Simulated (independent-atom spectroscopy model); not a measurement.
## X-ray reflectivity of Ru / SrTiO₃

Simulated: specular X-ray reflectivity by Parratt recursion with Névot-Croce roughness and Henke factors; no beam divergence or background; θ is the grazing angle of incidence, not 2θ. Photon energy 17479.3 eV; layers from the top.

| layer | density (g/cm³) | thickness (nm) | roughness of its top (nm) |
| --- | --- | --- | --- |
| Ru | 11.64 | 7.34 | 0.58 |
| SrTiO₃ | 5.12 | substrate | 0.39 |

(θ (°), log₁₀ R): (0.100, -0.01), (0.150, -0.05), (0.200, -0.26), (0.250, -0.71), (0.300, -1.58), (0.350, -2.87), (0.400, -2.28), (0.450, -2.26), (0.500, -2.59), (0.550, -3.34), (0.600, -4.42), (0.650, -3.55), (0.700, -3.42), (0.750, -3.64), (0.800, -4.23), (0.850, -6.35), (0.900, -4.79), (0.950, -4.47), (1.000, -4.56), (1.050, -4.96), (1.100, -5.82), (1.150, -5.98), (1.200, -5.51), (1.250, -5.48), (1.300, -5.72), (1.350, -6.20), (1.400, -6.62), (1.450, -6.48), (1.500, -6.41), (1.550, -6.55), (1.600, -6.84), (1.650, -7.17), (1.700, -7.30), (1.750, -7.32), (1.800, -7.42), (1.850, -7.62), (1.900, -7.87), (1.950, -8.07), (2.000, -8.19), (2.050, -8.32), (2.100, -8.49), (2.150, -8.69), (2.200, -8.89)

The reflectivity stays below one half from 0.25° on. Away from its ends the grid shows 5 minima deeper than 0.02 in log₁₀ R, and log₁₀ R is -8.9 at 2.2°.
